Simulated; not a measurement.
The calculation used DFT PBE, scalar-relativistic, plane waves, PAW. All cells share a 420 eV cutoff and Γ-centred k meshes spaced at most about 0.3 Å⁻¹ (about 0.25 or finer for metals, 2π included). Spin is collinear.

Temperature and zero-point effects are left out.

Compare these two cells of MnSe2, each relaxed at this level.

A. (parallel moments up to 3.7 μB, with smaller opposite ones on Se)

```yaml
crystal:
  lattice:
    - [0.00000, 3.13921, 3.13921]
    - [3.13921, 0.00000, 3.13921]
    - [3.13921, 3.13921, 0.00000]
  atoms:
    - { symbol: Mn, position: [0.50000, 0.50000, 0.50000] }
    - { symbol: Se, position: [0.25000, 0.25000, 0.25000] }
    - { symbol: Se, position: [0.75000, 0.75000, 0.75000] }
```

B. (parallel moments up to 3.4 μB, with smaller opposite ones on Se)

```yaml
crystal:
  lattice:
    - [3.62321, 0.00000, 0.00000]
    - [0.00000, 3.62321, 0.00000]
    - [0.00000, 0.00000, 4.84872]
  atoms:
    - { symbol: Mn, position: [0.00000, 0.00000, 0.00000] }
    - { symbol: Se, position: [0.50000, 0.50000, 0.00000] }
    - { symbol: Se, position: [0.00000, 0.00000, 0.50000] }
```

Problem. Which would you expect to be lower, and how large is the difference?

Solution. A is lower, by 70 meV/atom. A has the fluorite type, space group Fm-3m (No. 225), 20.6 Å³/atom and no gap on its mesh; B has space group P4/mmm (No. 123), 21.2 Å³/atom and no gap. Counting Se atoms around Mn (those within 1.25 times the shortest such distance or 1.15 times the sum of covalent radii), A has Mn 8 and B has Mn 6. Both come from invented guesses.

No Hubbard U is applied to the 3d shell of Mn. The magnetic state reached may not be the lowest. Cells relaxed within their symmetry can be saddle points. Some structure types and database cells were kept out of the candidates from the start, so a known form may be missing.
